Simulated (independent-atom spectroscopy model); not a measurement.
Simulated ion backscattering from a thin film (Rutherford cross sections with L'Ecuyer screening, mean atomic weights, no energy loss or resonances); ideal resolution, and atoms about as light as the ion give no peak. Conditions: 2 MeV ⁴He ions, scattering angle 170°.

Question: Which composition gives this spectrum?

| energy (keV) | relative intensity |
| --- | --- |
| 1525 | 5.7 |
| 1819 | 100.0 |

In this model the signal per atom, relative to the largest, is 0.170 for the peak at 1525, 1.00 for the peak at 1819.

A. ErNi₂
B. Er₃Ni
C. ErNi₃
D. Er₂Ni₇

Answer: B. Assignments: 1525 Ni, 1819 Er. Intensity over signal per atom gives Ni 5.7/0.170 ≈ 33, Er 100.0/1.00 ≈ 100, in the ratio 1 : 3.
